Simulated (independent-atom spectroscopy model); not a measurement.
X-ray reflectivity of In₂O₃ / ZrN / Au / SiC

Model calculation of the specular X-ray reflectivity by Parratt recursion with Névot-Croce roughness and Henke factors; no beam divergence or background; θ is the grazing angle of incidence, not 2θ. Photon energy 8047.8 eV; layers from the top.

| layer | density (g/cm³) | thickness (nm) | roughness of its top (nm) |
| --- | --- | --- | --- |
| In₂O₃ | 7.03 | 2.52 | 0.81 |
| ZrN | 6.51 | 1.6 | 0.53 |
| Au | 18.65 | 4.07 | 0.53 |
| SiC | 3.21 | substrate | 0.5 |

(θ (°), log₁₀ R): (0.100, -0.02), (0.150, -0.03), (0.200, -0.04), (0.250, -0.06), (0.300, -0.09), (0.350, -0.14), (0.400, -0.21), (0.450, -0.31), (0.500, -0.46), (0.550, -0.66), (0.600, -0.90), (0.650, -1.14), (0.700, -1.33), (0.750, -1.45), (0.800, -1.53), (0.850, -1.63), (0.900, -1.76), (0.950, -1.93), (1.000, -2.17), (1.050, -2.48), (1.100, -2.90), (1.150, -3.57), (1.200, -4.60), (1.250, -3.84), (1.300, -3.44), (1.350, -3.27), (1.400, -3.22), (1.450, -3.23), (1.500, -3.28), (1.550, -3.35), (1.600, -3.43), (1.650, -3.50), (1.700, -3.58), (1.750, -3.66), (1.800, -3.75), (1.850, -3.85), (1.900, -3.99), (1.950, -4.15), (2.000, -4.36), (2.050, -4.62), (2.100, -4.97), (2.150, -5.43), (2.200, -6.00), (2.250, -6.03), (2.300, -5.67), (2.350, -5.44), (2.400, -5.32), (2.450, -5.26), (2.500, -5.24), (2.550, -5.25)

The reflectivity stays below one half from 0.45° on. Away from its ends the grid shows 2 minima deeper than 0.02 in log₁₀ R, and log₁₀ R is -5.2 at 2.55°.
